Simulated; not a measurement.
An input:

Input:
```yaml
crystal:
  lattice:
    - [0.0, 3.118025, 3.118025]
    - [3.118025, 0.0, 3.118025]
    - [3.118025, 3.118025, 0.0]
  atoms:
    - { symbol: I, position: [0.75, 0.75, 0.75] }
    - { symbol: Cu, position: [0.0, 0.0, 0.0] }
kpoints:
  mp_grid: { grid: [7, 7, 7] }
basis: { xc_grid: 2 }
hamiltonian:
  xc: pbesol
  pseudopotentials: { kind: paw }
scf:
  occupations: { method: gaussian, width: 0.05 }
relax:
  f_tol: 0.02
  max_steps: 150
  cell: {}
output: { eigenvalues: true }
```

Question: How many symmetry operations and irreducible k-points will the run report?

Answer: 24 operations, 20 of 343 k-points.

Question: With a cutoff of 420 eV, how many plane waves at Γ in the starting cell?

Answer: 1243.

It took around 14 core-seconds (rough) on shared server cores.

Space group F-43m (zinc blende). The PBEsol relaxation kept the symmetry of its start. The run is not spin-polarised. Spin–orbit coupling is left out wherever it is not named.

Potentials: the later of the program's two PAW sets.

The program is a plane-wave DFT code.
